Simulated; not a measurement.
PbI₂:
```xyz
3
Lattice="4.5594 0.0000 0.0000 -2.2797 3.9486 0.0000 0.0000 0.0000 6.9713" Properties=species:S:1:pos:R:3 pbc="T T T"
Pb     0.0000     0.0000     0.0000
I      0.0000     2.6324     1.8887
I      2.2797     1.3162     5.0826
```

Relaxed with PBE+D3(BJ).

Task: Give charges and volumes of the independent atoms from Bader basins, DFT-PBE+D3(BJ) with PAW potentials.

Result: 

```tsv
atom	Bader charge (e)	Bader volume (Å³)
Pb1	+0.92	27.4
I2	-0.46	48.6
```

Space group P-3m1 (CdI2 type). Symmetry was held in the PBE+D3(BJ) relaxation; of distortions, only those at the zone centre were tested. Scalar-relativistic: spin–orbit coupling is off unless named, which matters more the heavier the elements.

Potentials: the later of the program's two PAW sets.
